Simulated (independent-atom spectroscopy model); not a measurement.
X-ray fluorescence of LiScF₄

Material: LiScF₄, density 3.399 g/cm³ (from a cell in the Crystallography Open Database). Calculated with the Sherman equation for a thick sample under monochromatic light: primary fluorescence only, ideal detector. Only a fixed set of main lines is modelled (Kα, Kβ; from Sc Lℓ, Lη, Lα, Lβ1-4,6,15, Lγ1-3; from Gd Mα and Mβ, which are rough), and Siegbahn partners within 80 eV are merged at their weighted mean. Lines under 1 keV or 0.3 % are left out.

Conditions: 20.216 keV photons, incidence 60°, take-off 40° from the surface.

| energy (keV) | assignment | relative intensity | depth (μm) |
| --- | --- | --- | --- |
| 4.089 | Sc Kα1,2 | 100.0 | 16 |
| 4.460 | Sc Kβ1,3 | 16.3 | 20 |

The depth is the 1/e sampling depth of each line in this geometry.

No peak is listed for Li, F: its lines are not excited, lie outside the range or fall under the cut.
